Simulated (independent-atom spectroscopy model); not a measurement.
ScAl₃C₃: microprobe k-ratios

Material: ScAl₃C₃, density 3.288 g/cm³ (from a cell in the Crystallography Open Database). Simulated microprobe data: single-scattering Monte Carlo (8000 tracks, Dirac elastic cross sections, Joy-Luo stopping), k-ratios against notional pure-element standards, absorption on the way out, no fluorescence or Coster-Kronig feeding. H to Be give no line. Absorption of lines under 1 keV comes from tables that are poor there, so their k-ratios are uncertain by tens of per cent; lines near an edge of the matrix are ill-defined too.

Beam 25 keV at normal incidence, take-off angle 40°.

```
 line  mass share (%)  k-ratio  k / mass fraction  escaping fraction  mean depth (nm)
Sc Kα            27.8    0.241               0.87               0.87             1300
Al Kα            50.0    0.363               0.73               0.55             1500
 C Kα            22.3   0.0368               0.17               0.03             1600
```

Run: 1.3 s of CPU time on 1 thread of Intel(R) Xeon(R) Processor @ 2.60GHz (shared host), peak memory 0.87 GiB. The time includes the standards where they had not yet been cached.
